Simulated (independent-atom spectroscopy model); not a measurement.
# Angle-resolved photoemission from 1 nm TiN on SiO₂

Simulated: angle-resolved photoelectron peak ratio of a uniform film on a substrate, with effective attenuation lengths from TPP-2M inelastic mean free paths (nominal band gaps) corrected for elastic scattering by the single-scattering albedo, Dirac-Hartree-Slater cross sections, magic-angle geometry in the dipole approximation. Angles are from the surface normal. Film TiN (5.18 g/cm³) on SiO₂ (2.2 g/cm³), photon energy 5414.7 eV, peaks Ti 1s (film) and Si 1s (substrate).

Attenuation lengths: 0.819 nm for the film peak in the film, 4.88 nm for the substrate peak in the film and 8.08 nm in the substrate.

The ratio is R = R∞·[1 − exp(−d/(L_f cos θ))]/exp(−d/(L_s cos θ)), with L_f and L_s the first two lengths and R∞ = 1.094 the ratio of the bulk signals, which holds the third.

```tsv
emission angle (°)	film/substrate ratio
0	0.947
10	0.957
20	0.990
30	1.05
40	1.14
45	1.20
50	1.28
55	1.38
```
